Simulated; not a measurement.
ReB₂:
```
CELL_PARAMETERS angstrom
      2.91023     0.00000     0.00000
     -1.45512     2.52033     0.00000
      0.00000     0.00000     7.49635
ATOMIC_POSITIONS crystal
  Re 0.66667 0.33333 0.75000
  Re 0.33333 0.66667 0.25000
  B  0.66667 0.33333 0.45235
  B  0.33333 0.66667 0.54765
  B  0.33333 0.66667 0.95235
  B  0.66667 0.33333 0.04765
```

Relaxed with PBE. Special points in fractions of this cell's reciprocal vectors: Γ (0.000, 0.000, 0.000); M (0.500, 0.000, 0.000); K (0.333, 0.333, 0.000); A (0.000, 0.000, 0.500); L (0.500, 0.000, 0.500); H (0.333, 0.333, 0.500).

Task: List the band energies nearest the Fermi level at these points for PBE (plane waves, PAW).

Result: In eV from the Fermi level; about four levels below and three above (degenerate sets whole), none deeper than 8.9 eV; points with the same levels are listed once.

```
k                    below                above
-  -----------------------  -------------------
Γ  -2.27 -2.27 -2.09 -2.09  0.22 0.22 2.35 2.35
M  -2.73 -1.94 -1.80 -0.96       2.60 2.79 3.80
K  -2.92 -2.92 -2.37 -0.81       1.96 1.96 3.78
A  -0.98 -0.98 -0.98 -0.98  3.74 3.74 3.74 3.74
L  -3.64 -3.64 -1.34 -1.34  1.85 1.85 2.97 2.97
H  -4.00 -4.00 -2.59 -2.59  0.80 0.80 2.39 2.39
```

Space group P6_3/mmc. The first step of the workflow began from a Materials Project structure, measured or hypothetical; the Crystallography Open Database files this formula in space group No. 194, but the cells were not matched. Its standing as an ambient phase is unchecked. The PBE relaxation kept the symmetry of its start; of distortions, only those at the zone centre were tested. No spin polarisation was allowed. Spin–orbit coupling is left out wherever it is not named.

Potentials: the later of the program's two PAW sets.
